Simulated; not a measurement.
Q: Ge (β-Sn type, space group No. 141) is relaxed with DFT-r²SCAN with PAW potentials. What lattice parameters of the conventional cell result?

A: a = 5.146 Å, c = 2.819 Å.

Q: Is it a metal or does it have a gap at this level?

A: No gap at this level.

Space group I4_1/amd (β-Sn type). This is a known high-pressure phase of the composition, computed here at zero pressure and temperature. Symmetry was held in the r²SCAN relaxation; of distortions, only those at the zone centre were tested. Spin–orbit coupling is left out wherever it is not named.

Potentials: the later of the program's two PAW sets.
